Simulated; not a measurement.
BeO:
Space group P6₃mc (No. 186); a = 2.6928 Å, b = 2.6928 Å, c = 4.3726 Å, α = 90.00°, β = 90.00°, γ = 120.00°

| atom | site | symmetry | x | y | z |
|---|---|---|---|---|---|
| Be | 2b | 3m. | 0.6667 | 0.3333 | 0.4999 |
| O | 2b | 3m. | 0.3333 | 0.6667 | 0.3776 |

Relaxed with PBEsol.

### Question
Decompose the optical modes at the zone centre into irreducible representations, and say which are infrared and Raman allowed.

### Answer
Point group 6mm: Γ_opt = A1 + 2B1 + E1 + 2E2. Infrared: A1, E1. Raman: A1, E1, E2.

### Question
Assign frequencies (DFPT, DFT-PBEsol with PAW potentials; without the LO–TO term).

### Answer
E2 324, A1 691, E2 694, B1 705, E1 731, B1 871 cm⁻¹.

Subscripts of B labels follow the axes of the standard setting.

Space group P6_3mc (wurtzite). The cell was relaxed with PBEsol under the symmetry of its start; phonons on a q-mesh show no instability.

Potentials: the earlier of the program's two PAW sets. The files were generated under PBE; for other functionals the program regenerates the frozen cores, and for LDA and PBEsol the local potential too.
